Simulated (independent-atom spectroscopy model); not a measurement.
Ni₃Pb₂S₂: microprobe k-ratios

Material: Ni₃Pb₂S₂, density 8.867 g/cm³ (from a cell in the Crystallography Open Database). Simulated microprobe data: single-scattering Monte Carlo (8000 tracks, Dirac elastic cross sections, Joy-Luo stopping), k-ratios against notional pure-element standards, absorption on the way out, no fluorescence or Coster-Kronig feeding. H to Be give no line.

Beam 20 keV at normal incidence, take-off angle 40°.

```
 line  mass share (%)  k-ratio  k / mass fraction  escaping fraction  mean depth (nm)
Ni Kα            26.9    0.296               1.10               0.93              250
Pb Mα            63.3    0.558               0.88               0.68              320
 S Kα             9.8   0.0902               0.92               0.67              320
```

Run: 0.83 s of CPU time on 1 thread of Intel(R) Xeon(R) Processor @ 2.60GHz (shared host), peak memory 0.87 GiB. The time includes the standards where they had not yet been cached.
